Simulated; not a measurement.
## Ca in Zr₂Se₃S₃

Theory: DFT PBE+D3(BJ), scalar-relativistic, plane waves, PAW.

Plane waves to 420 eV, a k mesh through Γ of 6×8×4 on the computed 8-atom cell and Gaussian smearing (0.02 eV); no spin polarisation for the host; each changed cell takes a mesh and smearing chosen by its own gap and starts from the host's moments or customary ones, or runs without spin. Cells and atoms are relaxed to the nearest stationary point that keeps the symmetry of their start (forces under 0.02 to 0.04 eV/Å, stress under 0.1 to 0.2 GPa); energies are at zero smearing, without zero-point or thermal terms.

Relaxed host (gap on the mesh 0.33 eV):

```xyz
8
Lattice="5.2752 0.0000 -0.0291 0.0000 3.6783 0.0000 -1.0630 0.0000 9.1558" Properties=species:S:1:pos:R:3 pbc="T T T"
Zr    3.4173    1.8391    3.0723
Zr    0.7836    0.0000    6.0789
Se    2.2865    0.0000    1.3891
Se    0.7806    1.8391    4.0558
Se    3.4165    0.0000    5.1001
S    -0.2243    1.8391    7.6389
S     4.5234    0.0000    1.6125
S     1.8652    1.8391    7.5593
```

Cases: (1) 1 Ca in a 1×1×1 repeat of the cell, at (0.833 0.000 0.889) in fractions of that repeat, 2.49 Å from the nearest atom of the relaxed host.

Q: Give the energy per Ca taken from Ca metal (negative: uptake is favourable), the mean voltage, the swelling and the final surroundings.

A:
```csv
case,formula,energy per Ca (eV),mean voltage (V),ΔV (%),principal strains (%),nearest host atoms of the first Ca,gap (eV)
1,CaZr2Se3S3,-3.22,1.61,+8.9,+10.3 -0.1 -1.2,6 (SSe) from 2.71 Å,0
```

Each ion keeps what symmetry its start has, so a lower place off a symmetric site can be missed, above all for H.

Voltages count 2 electrons per Ca and hold for the ions inside the host, not for its break-up into other phases.

Relaxed structure of case 1:

```xyz
9
Lattice="5.3627 0.0000 0.2306 0.0000 3.6742 0.0000 -0.6183 0.0000 9.7848" Properties=species:S:1:pos:R:3 pbc="T T T"
Zr    3.8534    1.8371    3.4322
Zr    1.0149    0.0000    6.4232
Se    2.4799    0.0000    1.9337
Se    1.1098    1.8371    4.4402
Se    3.7473    0.0000    5.4643
S    -0.3178    1.8371    7.8049
S     5.2096    0.0000    2.1368
S     2.2321    1.8371    7.9029
Ca    3.5677    0.0000    9.4129
```

Cost: 2 runs of about 5.7 core-minutes in all, on Intel Xeon 6975P-C (Granite Rapids) (shared hosts).